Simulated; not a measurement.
The elements of this relaxed trial crystal are hidden behind letters.

```
lattice vectors (Å)
   3.5074    0.0000    0.0000
   0.0000    3.5074    0.0000
   0.0000    0.0000    7.5740
fractional positions
X 0.5000 0.5000 0.2569
X 0.5000 0.5000 0.7431
Z 0.0000 0.0000 0.0000
```

All numbers below come from DFT PBE, scalar-relativistic, plane waves, PAW, and for the lanthanide a 4f-in-core norm-conserving potential. Cutoff 660 eV, Γ-centred 14×14×6 mesh (3-atom cell), Gaussian smearing of 0.10 eV, no spin polarisation.

| Item | Value |
| --- | --- |
| Space group | P4/mmm (No. 123) |
| Conventional cell | a = 3.507 Å, c = 7.574 Å |
| Volume per atom | 31.06 Å³ |
| Density | 6.27 g/cm³ |
| Energy over the elements | −0.24 eV/atom |
| Gap on the 14×14×6 mesh of the 3-atom cell | 0 eV (a metal) |

Energies are uncorrected and count from the elements' standard states at the same level.

Q: X is a lanthanide and Z is a p-block element of period 4. Which elements are they?

A: X = Pr, Z = Ga, so the formula is Pr2Ga. Density times volume gives a mean mass of 6.27 × 31.06/1.6605 = 117.3 u per atom, and this set has 117.2 u. Among the elements that the hints allow, noble gases aside, only these give it. Pr has 4 Ga at 3.15 Å and 6 Pr at 3.51–3.89 Å; Ga is surrounded by 8 Pr at 3.15 Å and 4 Ga at 3.51 Å.

Symmetry constrained the relaxation, so the result can be a saddle point.

The lanthanide is trivalent by construction, without f bands, f moments or other valences. The reference runs of the other elements, and any phases without the lanthanide, used 420 eV, which shifts energies against them by under 10 meV/atom. The lanthanide's reference is the lowest of its hcp, dhcp and fcc cells.

Wall time of the runs with 3 atoms in the input, where recorded: PBE single point, 7.2 s; PBE cell relaxation (2 runs), 43 s to 3.3 min each. They ran on one thread of Arm Neoverse V1. Launch command: `dft run input.yaml --threads 1 --pin off --max-ram 2560MiB --backend cpu --events-out ev --progress --plain --runs-dir out`. Each time covers all that its run computed. The hosts were shared with other jobs. The program was a development build.
